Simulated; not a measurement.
# Data sheet: ZnIn₂O₄ (DFT)

ZnIn2O4:
```yaml
crystal:
  lattice:
    - [-2.34822, 2.34822, 5.01343]
    - [2.34822, -2.34822, 5.01343]
    - [2.34822, 2.34822, -5.01343]
  atoms:
    - { symbol: In, position: [0.50000, 0.50000, 0.00000] }
    - { symbol: In, position: [0.25000, 0.75000, 0.50000] }
    - { symbol: Zn, position: [0.00000, 0.00000, 0.00000] }
    - { symbol: O, position: [0.33504, 0.85327, 0.96228] }
    - { symbol: O, position: [0.89099, 0.37277, 0.03772] }
    - { symbol: O, position: [0.14673, 0.10901, 0.48177] }
    - { symbol: O, position: [0.62723, 0.66496, 0.51823] }
```

Space group I-4 (No. 82); conventional cell a = b = 4.6964 Å, c = 10.0269 Å, α = β = γ = 90.00°.

Method: the unnamed program at the PBEsol level (PAW). The cell and atoms are relaxed at this level. Other levels are named where they apply.

Cell and energy:

```
Quantity                                                             Result
-----------------------------------------------------  --------------------
Volume per atom                                                    15.80 Å³
Density                                                          5.39 g/cm³
Formation energy from the elements (no fitted shifts)  -126 kJ/mol of atoms
```

Electronic structure:

```
Item                                                                          Result
--------------------------------------------  --------------------------------------
Band gap                                                            0.83 eV (direct)
Valence-band maximum                                                            at Γ
Conduction-band minimum                                                         at Γ
Electron effective mass                       0.18, 0.18, 0.20 mₑ (principal values)
Hole effective mass, band 1 of 2 at the edge           2.2 along x, 2.2 along z (mₑ)
Hole effective mass, band 2 of 2 at the edge          0.24 along x, 2.2 along z (mₑ)
```

Mechanics:

```
Property                              Result
----------------------------------  --------
Bulk modulus (Birch–Murnaghan fit)  65.9 GPa
Pressure derivative B′                   1.0
```

Dielectric response:

```
Quantity                                                                                   Value
--------------------------------------------------------  --------------------------------------
Electronic dielectric constant ε∞ (DFPT)                               4.90 (xx = yy), 4.79 (zz)
Static dielectric constant ε0 (ions relaxed, cell fixed)               9.74 (xx = yy), 8.48 (zz)
Born charges (a third of the trace)                       In +2.88 to +2.90, Zn +2.13, O -1.98 e
```

Phonons:

```
Property                                                            Result
--------------------------------------------------  ----------------------
Highest zone-centre frequency (without LO–TO term)                603 cm⁻¹
Zone-centre stability                               no imaginary mode at Γ
```

The cell is a constructed one: a structure type filled with these elements; neither database checked (COD, Materials Project) lists it. Whether it is the stable phase at ambient conditions was not checked. The cell was relaxed with PBEsol under the symmetry of its start. The references are the lowest solids computed at this level, not always the standard phases (solids in place of the gases). Spin–orbit coupling is left out wherever it is not named.

Potentials: the earlier of the program's two PAW sets. The files were generated under PBE; for other functionals the program regenerates the frozen cores, and for LDA and PBEsol the local potential too.
